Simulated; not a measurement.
Zr2F2N:
```yaml
crystal:
  lattice:
    - [3.29705, 0.00000, 0.00000]
    - [-1.64853, 2.85533, 0.00000]
    - [0.00000, 0.00000, 36.00000]
  atoms:
    - { symbol: F, position: [0.33333, 0.66667, 0.43086] }
    - { symbol: Zr, position: [0.66667, 0.33333, 0.46773] }
    - { symbol: N, position: [0.00000, 0.00000, 0.50000] }
    - { symbol: Zr, position: [0.33333, 0.66667, 0.53227] }
    - { symbol: F, position: [0.66667, 0.33333, 0.56914] }
```
The layer is periodic in x and y and isolated along z.

Relaxed with PBE.

Question: Decompose the optical modes at Γ and say which are infrared and Raman allowed.

Answer: Point group -3m: 2A1g + 2A2u + 2Eg + 2Eu. Infrared: A2u, Eu. Raman: A1g, Eg.

Question: Assign frequencies (DFPT, PBE in a plane-wave PAW code).

Answer: Eg 157, A1g 219, Eu 240, Eg 243, A2u 392, A1g 422, A2u 483, Eu 605 cm⁻¹.

Space group P-3m1 (M2XT2 MXene (fcc sites)-type). The layer was typed in or built on a layer type; whether it exists free-standing was not checked. Symmetry was held in the PBE relaxation; whether a distortion lowers the energy is not shown. The workflow began spin-polarised and lost its moments. As this level gives no gap, phonon frequencies hold no LO–TO term and depend on the k-mesh and smearing (Fermi–Dirac, 0.1 eV here).

Potentials: the later of the program's two PAW sets.
